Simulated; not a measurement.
KNaBr2 as one 4-atom ordering (R-3m) on the rocksalt lattice, relaxed with r2SCAN, was run under altered settings. All numbers are computed, without spin polarisation but where a row says otherwise.

```
Na K Br
1.0
     2.20921    1.27549    7.32030
    -2.20921    1.27549    7.32030
     0.00000   -2.55098    7.32030
Na K Br
1 1 2
Direct
  0.00000 0.00000 0.00000
  0.50000 0.50000 0.50000
  0.25872 0.25872 0.25872
  0.74128 0.74128 0.74128
```

The base run's other keys:
```yaml
kpoints:
  mp_grid: { grid: [6, 6, 6] }
hamiltonian:
  xc: r2scan
scf:
  occupations: { method: fixed }
  n_extra_bands: 5
```

It takes 6 iterations with 3099 plane waves at 500 eV and 32 k points, and leaves a mean stress of 0.00 GPa. The gap over this mesh is 4.956 eV. It ran on 4 threads of Arm Neoverse N1, with other jobs on the host.

Outcomes, with energy and stress as changes against the base:
```
                                               setting            outcome  ΔF (meV/atom)  Δ mean stress (GPa)  gap on the mesh (eV)  iterations  wall time
                        crystal.symmetry.detect: false          converged            0.0                 0.00                 4.956           6       23 s
                       kpoints.mp_grid.grid: [4, 4, 4]          converged           +0.3                +0.01                 4.956           6      3.5 s
                                    basis.ecutwfc: 250  converged, warned           +236                 0.00                 4.994           6      2.3 s
hamiltonian.pseudopotentials: nc (cutoff then 1250 eV)          converged              –                -0.01                 4.958           8       31 s
                     scf.occupations: fermi_dirac 0.05          converged            0.0                 0.00                 4.956           6      5.5 s
                  scf.convergence.dr2_threshold: 1e-12          converged            0.0                 0.00                 4.956          10        7 s
                                  scf.mixing.beta: 1.0          converged            0.0                 0.00                 4.956           6      5.5 s
                                    scf.mixing.ndim: 1          converged            0.0                 0.00                 4.956          16      9.2 s
                                    basis.ecutwfc: 900          converged           -1.6                 0.00                 4.957           6       12 s
                       kpoints.mp_grid.grid: [8, 8, 1]  converged, warned           +0.2                -0.02                 4.954           6      4.3 s
                       kpoints.mp_grid.grid: [3, 3, 3]          converged           +3.0                +0.05                 4.953           6      2.8 s
                       scf.mixing.preconditioner: none          converged            0.0                 0.00                 4.956           6      5.5 s
                       kpoints.mp_grid.grid: [5, 5, 5]          converged            0.0                 0.00                 4.956           6      4.1 s
                                      basis.ecutwfc: 0            refused              –                    –                     –           –     0.16 s
                       kpoints.mp_grid.grid: [0, 4, 4]            refused              –                    –                     –           –     0.16 s
```
A dash marks a value that wasn't obtained or can't be compared. Stress is positive in compression. Its mean hides that meshes of lower symmetry stress the axes unequally. The base took 7.3 s.

- basis.ecutwfc: 250. 1105 plane waves in place of 3099. The free energy moves by +236 meV an atom, the mean stress by 0.00 GPa and the gap on the mesh by +0.038 eV (to 4.994). The basis is too small: these are errors of the cutoff. Warned: cutoff below recommended.
- basis.ecutwfc: 900. 7577 plane waves in place of 3099. The free energy moves by -1.6 meV an atom, the mean stress by 0.00 GPa and the gap on the mesh by 0.000 eV (to 4.957). The base cutoff was converged to that degree.
- kpoints.mp_grid.grid: [8, 8, 1]. The mesh breaks the crystal's symmetry, so the stress, and any force that symmetry no longer fixes, lose it too. Warned: symmetry narrowed by mesh.
- kpoints.mp_grid.grid: [3, 3, 3]. The free energy moves by +3.0 meV an atom, the mean stress by +0.05 GPa and the gap on the mesh by -0.003 eV (to 4.953). The mesh is too coarse.
- basis.ecutwfc: 0. The program doesn't start. Error: invalid value for `basis.ecutwfc`: must be finite and > 0; got 0 eV
- kpoints.mp_grid.grid: [0, 4, 4]. The input is refused before any iteration. Error: invalid value for `kpoints.mp_grid.grid`: each dimension must be in 1..=255

Within 1 meV an atom, 0.1 GPa and 0.005 eV of the base stay: crystal.symmetry.detect: false; kpoints.mp_grid.grid: [4, 4, 4]; scf.occupations: fermi_dirac 0.05; scf.convergence.dr2_threshold: 1e-12; scf.mixing.beta: 1.0; scf.mixing.ndim: 1; kpoints.mp_grid.grid: [8, 8, 1]; scf.mixing.preconditioner: none; kpoints.mp_grid.grid: [5, 5, 5].

Spin-orbit coupling is left out.
